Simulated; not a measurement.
MgAl₂C₂:
```cif
data_C2Al2Mg
_chemical_formula_sum 'Mg1 Al2 C2'
_space_group_name_H-M_alt 'P-3m1'
_space_group_IT_number 164
_space_group_name_Hall '-P 3 2"'
_cell_length_a 3.39095
_cell_length_b 3.39095
_cell_length_c 5.82465
_cell_angle_alpha 90.000
_cell_angle_beta 90.000
_cell_angle_gamma 120.000
loop_
_atom_site_label
_atom_site_type_symbol
_atom_site_symmetry_multiplicity
_atom_site_Wyckoff_symbol
_atom_site_fract_x
_atom_site_fract_y
_atom_site_fract_z
_atom_site_occupancy
Mg1 Mg 1 a 0.00000 0.00000 0.00000 1
Al1 Al 2 d 0.66667 0.33333 0.35003 1
C1 C 2 d 0.33333 0.66667 0.27011 1
```

Relaxed at zero pressure with the unnamed program at the PBE level (PAW).

Task: The volume is raised by 3 % and shape and atoms relax at that volume. What pressure results, and how do the axes share the change?

Result: -3.6 GPa; a 0.8 %, b 0.8 %, c 1.4 %; the energy rises by 4 meV/atom.

Task: Give the new structure.

Result: 
Space group P-3m1 (No. 164); a = b = 3.417 Å, c = 5.907 Å, α = β = 90.00°, γ = 120.00°

| atom | site | symmetry | x | y | z |
|---|---|---|---|---|---|
| Mg | 1a | -3m. | 0.0000 | 0.0000 | 0.0000 |
| Al | 2d | 3m. | 0.6667 | 0.3333 | 0.3506 |
| C | 2d | 3m. | 0.3333 | 0.6667 | 0.2722 |

The phase is kept; no other phase was compared at this pressure.

The workflow started from a Materials Project entry (that database holds measured and hypothetical structures alike); the Crystallography Open Database copy checked does not list it. Its standing as an ambient phase is unchecked. The cell was relaxed with PBE under the symmetry of its start; whether a distortion lowers the energy is not shown.

Potentials: the later of the program's two PAW sets.
